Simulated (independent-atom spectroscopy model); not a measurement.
# X-ray reflectivity of SiC / Sn / MgO

Model calculation of the specular X-ray reflectivity by Parratt recursion with Névot-Croce roughness and Henke factors; no beam divergence or background; θ is the grazing angle of incidence, not 2θ. Photon energy 8047.8 eV; layers from the top.

```csv
layer,density (g/cm³),thickness (nm),roughness of its top (nm)
SiC,3.08,11.3,0.91
Sn,7.19,17.3,0.7
MgO,3.58,substrate,0.23
```

```csv
θ (°),log₁₀ R
0.08,-0.01
0.11,-0.01
0.14,-0.01
0.17,-0.01
0.2,-0.02
0.23,-0.03
0.26,-0.05
0.29,-0.10
0.32,-0.27
0.35,-0.65
0.38,-0.85
0.41,-1.12
0.44,-1.61
0.47,-1.51
0.5,-1.40
0.53,-1.60
0.56,-2.14
0.59,-3.46
0.62,-3.37
0.65,-3.24
0.68,-3.40
0.71,-2.81
0.74,-2.52
0.77,-2.52
0.8,-2.79
0.83,-3.39
0.86,-3.47
0.89,-3.08
0.92,-3.01
0.95,-3.19
0.98,-3.56
1.01,-3.84
1.04,-3.86
1.07,-4.10
1.1,-5.37
1.13,-4.34
1.16,-3.71
1.19,-3.52
1.22,-3.58
1.25,-3.88
1.28,-4.56
1.31,-5.48
1.34,-4.61
1.37,-4.39
1.4,-4.37
1.43,-4.33
1.46,-4.25
1.49,-4.26
1.52,-4.45
1.55,-4.95
```

The reflectivity stays below one half from 0.35° on. Away from its ends the grid shows 6 minima deeper than 0.02 in log₁₀ R, and log₁₀ R is -5.0 at 1.55°.
